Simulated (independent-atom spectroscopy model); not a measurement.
Model calculation of the specular X-ray reflectivity by Parratt recursion with Névot-Croce roughness and Henke factors; no beam divergence or background; θ is the grazing angle of incidence, not 2θ. Photon energy 6930.3 eV (λ = 1.7890 Å).

**Question.** A film of Fe lies on Si (density 2.33 g/cm³, roughness 0.6 nm). What thickness, density and surface roughness give this curve?

(θ (°), log₁₀ R): (0.100, -0.01), (0.150, -0.01), (0.200, -0.01), (0.250, -0.02), (0.300, -0.03), (0.350, -0.06), (0.400, -0.19), (0.450, -0.74), (0.500, -2.11), (0.550, -1.35), (0.600, -1.41), (0.650, -1.89), (0.700, -3.08), (0.750, -2.56), (0.800, -2.23), (0.850, -2.31), (0.900, -2.73), (0.950, -3.81), (1.000, -3.59), (1.050, -3.05), (1.100, -3.00), (1.150, -3.25), (1.200, -3.91), (1.250, -5.58), (1.300, -3.95), (1.350, -3.68), (1.400, -3.75), (1.450, -4.12), (1.500, -5.03), (1.550, -5.12), (1.600, -4.46), (1.650, -4.33), (1.700, -4.48), (1.750, -4.91), (1.800, -5.67), (1.850, -5.37), (1.900, -5.02), (1.950, -4.99), (2.000, -5.19), (2.050, -5.60), (2.100, -5.97), (2.150, -5.77), (2.200, -5.61), (2.250, -5.65), (2.300, -5.85), (2.350, -6.17), (2.400, -6.35), (2.450, -6.26), (2.500, -6.21), (2.550, -6.29)

**Answer.** The curve was made with thickness 17.4 nm, density 6.84 g/cm³ and roughness 0.92 nm. In a fit the fringe spacing fixes the thickness, the fringe contrast, and the critical angle where the film's is the higher one, the density, and the decay at high angle the roughness. Three successive clear minima on this grid, from 1.8° to 2.4°, give λ/(2Δsin θ) ≈ 17 nm without a refraction correction.
